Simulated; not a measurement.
Monolayer Ti₂CF₂ (M2XT2 MXene (hcp sites)-type, P-3m1 in the vacuum cell, 5 atoms) under equal strain ε along x and y, atoms relaxed, DFT-PBE with PAW potentials. Strained cells keep size and symmetry, so buckling is not allowed; words on stability below refer to the unstrained layer.

```tsv
ε (%)	tension xx (N/m)
-4	?
-2	-6.20
0	-0.01
2	5.23
4	9.57
```

Question: Fit the shown tensions and predict the withheld one.

Answer: A parabola gives σ = -0.02 + 285.9ε + (-1156)ε² N/m, whose slope estimates C11 + C12. At ε = -0.04 that is -13.31 N/m. The run itself gave -13.23 N/m.

Here fluorine sits in the hollows above carbon (hcp sites). This is not the preferred form of Ti₂CF₂, which has fluorine in the hollows above the far titanium layer (fcc sites), so the tensions and the slope belong to a higher-energy isomer. The cell was relaxed with PBE under the symmetry of its start; whether a distortion lowers the energy is not shown. The run is not spin-polarised.

Potentials: the later of the program's two PAW sets.
